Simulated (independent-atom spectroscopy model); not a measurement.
Calculated: refractive index n = 1 − δ + i β from Henke atomic scattering factors, independent atoms; the tables cover 30 eV to 30 keV.

The intended calculation: Ge₃Rh₅, density 10.698 g/cm³, photon energy 929.7 eV.

Task: This was typed. What does the program do?

```yaml
formula: Ge5Rh3
density: 10.698   # g/cm3
photon_energy: 929.7   # eV
```

Result: It runs and returns δ = 1.688e-03, β = 5.172e-04. The atom counts were typed in reverse order, Ge₅Rh₃ for Ge₃Rh₅. The sound input gives δ = 1.754e-03 and β = 6.559e-04.
